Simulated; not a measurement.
# Ta2Si and its competing phases

Theory: DFT PBE, scalar-relativistic, plane waves, PAW. Settings: cutoff 420 eV, Γ-centred meshes spaced at most about 0.3 Å⁻¹, and about 0.25 Å⁻¹ or finer for metals (2π included), Gaussian smearing. No spin polarisation.

Formation energies are uncorrected and refer to the elements' standard structures at the same level.

Temperature and zero-point effects are left out. Spin–orbit coupling, which can matter for Ta, is left out.

The competitors are the elements and 4 reference phases of this chemical system (from databases or known types: Ta2Si, Ta3Si, Ta5Si3, TaSi2), relaxed at the same level; other known phases may be missing.

The candidate was reached from: ordered superstructure of omega.

```
Ta Si
1.0
     4.64830    0.00000    0.00000
    -2.32415    4.02555    0.00000
     0.00000    0.00000    2.73113
Ta Si
2 1
Direct
  0.33333 0.66667 0.50000
  0.66667 0.33333 0.50000
  0.00000 0.00000 0.00000
```

Question: Where does it stand against these competitors?

Answer: Not the lowest form: another structure of the same formula lies lower. Its formation energy is 0.370 eV/atom. The lowest competing phase at this composition is this:

```csv
phase,space group,source,share of atoms,ΔE_f (eV/atom)
Ta2Si,I4/mcm (No. 140),Materials Project,1.0000,-0.562
```

The candidate lies 0.93 eV/atom above this phase. The candidate matches no cell in the subsets of the Crystallography Open Database and the Materials Project at hand. The margin is far too high for a likely synthesis.
